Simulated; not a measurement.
# How far is this Cu₂Hg from the hull?

Computed with an electronic-structure code, DFT PBE, scalar-relativistic, plane waves, PAW. Settings: cutoff 420 eV, Γ-centred meshes spaced at most about 0.3 Å⁻¹, and about 0.25 Å⁻¹ or finer for metals (2π included), Gaussian smearing. No spin polarisation.

Energies over the elements count from the elements' standard structures at the same level, with no fitted energy shifts. The references include crystalline Hg.

All energies are static (0 K, no zero-point motion). These runs have no spin–orbit coupling, which can matter for Hg.

The competitors are the elements and 1 reference phase of this chemical system (from databases or known types: Cu3Hg), relaxed at the same level; some compounds that the Crystallography Open Database lists (Cu7Hg6) aren't among them, so the margin is a lower bound.

The candidate was reached from: NdRh2 type (Fd-3m).

```xyz
6
Lattice="0.0000 3.5832 3.5832 3.5832 0.0000 3.5832 3.5832 3.5832 0.0000" Properties=species:S:1:pos:R:3 pbc="T T T"
Cu    4.4791    4.4791    4.4791
Cu    4.4791    2.6874    2.6874
Cu    2.6874    2.6874    4.4791
Cu    2.6874    4.4791    2.6874
Hg    0.0000    0.0000    0.0000
Hg    1.7916    1.7916    1.7916
```

Task: Into what would it decompose?

Result: Its formation energy is 0.125 eV/atom. The lowest competing mixture at this composition is this:

```
phase  space group   source  share of atoms  ΔE_f (eV/atom)
   Cu            -  element          0.6667         -0.0001
   Hg            -  element          0.3333         -0.0188
```

The lowest database cells of Cu (-0.0001) and Hg (-0.0188) lie slightly below the reference, hence the non-zero entries.

The mixture lies at -0.006 eV/atom, and the candidate lies at least 131 meV/atom above it. The candidate matches no cell in the subsets of the Crystallography Open Database and the Materials Project at hand. Whether it is a true minimum wasn't tested by phonons. It has the cubic Laves (C15) type.
